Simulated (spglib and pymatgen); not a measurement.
# NiSb: a form to analyse

```
CELL_PARAMETERS angstrom
      3.92967     0.00000     0.00000
     -1.96483     3.40319     0.00000
      0.00000     0.00000     5.11619
ATOMIC_POSITIONS crystal
  Ni 0.00000 0.00000 0.00000
  Ni 0.00000 0.00000 0.50000
  Sb 0.33333 0.66667 0.25000
  Sb 0.66667 0.33333 0.75000
```

### Question
Convert this structure to an XYZ file.

### Answer

```xyz
4
Lattice="3.9297 0.0000 0.0000 -1.9648 3.4032 0.0000 0.0000 0.0000 5.1162" Properties=species:S:1:pos:R:3 pbc="T T T"
Ni     0.0000     0.0000     0.0000
Ni     0.0000     0.0000     2.5581
Sb     0.0000     2.2688     1.2790
Sb     1.9648     1.1344     3.8371
```

The structure is the DFT-relaxed one (GGA, GGA+U or r2SCAN) of Materials Project entry mp-810. Worked out with spglib and pymatgen to 0.01 Å.
